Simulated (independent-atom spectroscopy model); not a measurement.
k-ratios are calculated against notional pure-element standards by Monte Carlo with 8000 tracks; absorption is included, secondary fluorescence is not, and H to Be give no line.

Q: At 15 keV and take-off angle 40° a compound of density 2.935 g/cm³ gives the k-ratios Rb Lα 0.366, Ti Kα 0.103, Cl Kα 0.439. It holds only these elements. What is its simplest formula?

A: The composition follows by iterating the matrix correction: Rb₂TiCl₆, with mass fractions Rb 39.6 %, Ti 11.1 %, Cl 49.3 %. The matrix corrections, mass fraction over k-ratio, are Rb 1.08, Ti 1.08, Cl 1.12; the escaping fractions of the generated X-rays are Rb 0.79, Ti 0.90, Cl 0.79.

Run: 0.83 s of CPU time on 1 thread of Intel(R) Xeon(R) Processor @ 2.60GHz (shared host), peak memory 0.87 GiB. The time includes the standards where they had not yet been cached.
